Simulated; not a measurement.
An input:

Input:
```yaml
crystal:
  lattice:
    - [0.0, 3.2451626088, 3.2451626088]
    - [3.2451626088, 0.0, 3.2451626088]
    - [3.2451626088, 3.2451626088, 0.0]
  atoms:
    - { symbol: Pb, position: [0.0, 0.0, 0.0] }
    - { symbol: Li, position: [0.5, 0.5, 0.5] }
    - { symbol: Li, position: [0.25, 0.25, 0.25] }
    - { symbol: Li, position: [0.75, 0.75, 0.75] }
kpoints:
  mp_grid: { grid: [11, 11, 11] }
  band_path:
    path:
      - [[0.0, 0.0, 0.0], [0.5, 0.0, 0.5], [0.625, 0.25, 0.625]]  # Γ-X-U
      - [[0.375, 0.375, 0.75], [0.0, 0.0, 0.0], [0.5, 0.5, 0.5], [0.5, 0.25, 0.75], [0.5, 0.0, 0.5]]  # K-Γ-L-W-X
    npoints: 18
basis: { xc_grid: 2 }
hamiltonian:
  xc: lda
  pseudopotentials: { kind: paw }
scf:
  n_extra_bands: 8
  convergence: { dr2_threshold: 0.0000000001 }
  occupations: { method: gaussian, width: 0.1 }
checkpoint: { write: metal.run }
output:
  forces: true
  stress: true
  eigenvalues: true
  cutoff_correction: 700 eV
  dos:
    e_range: [-15.0, 12.0]
    de: 0.05
    nscf_kmesh: { grid: [17, 17, 17] }
    projected: { site_lists: { cell: [Li, Pb] } }
```

Problem. How many symmetry operations and irreducible k-points will the run report?

Solution. 48 operations, 56 of 1331 k-points.

Problem. With a cutoff of 420 eV, how many plane waves at Γ?

Solution. 1363.

It took around 16 core-seconds (rough) on shared server cores.

Space group Fm-3m. The workflow started from an entry of the Crystallography Open Database (COD). Whether it is the stable phase at ambient conditions was not checked. Symmetry was held in the LDA relaxation; of distortions, only those at the zone centre were tested. Spin–orbit coupling is left out wherever it is not named.

Potentials: the later of the program's two PAW sets.

The program is a plane-wave DFT code.
